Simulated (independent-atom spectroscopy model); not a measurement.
Computed as the mass-weighted sum of elemental attenuation coefficients from the Elam tables. Densities come from database cells, mostly DFT-relaxed, and some compounds are hypothetical. Photon energy 5 keV.

Q: Which material comes closest to a target of 0.0047 for narrow-beam half-value layer (mm)?
A. BiClF₈ (4.362 g/cm³)
B. Nb₂Hg₂O₇ (7.882 g/cm³)
C. Na₃GeSe₃ (3.512 g/cm³)
D. HoWClO₄ (5.917 g/cm³)
E. ErAl₄Fe₈ (6.727 g/cm³)
F. Cu₆OF₁₁ (5.056 g/cm³)

A: E. The values are Nb₂Hg₂O₇ 0.00163; HoWClO₄ 0.00280; BiClF₈ 0.00346; ErAl₄Fe₈ 0.00476; Na₃GeSe₃ 0.00788; Cu₆OF₁₁ 0.00958.
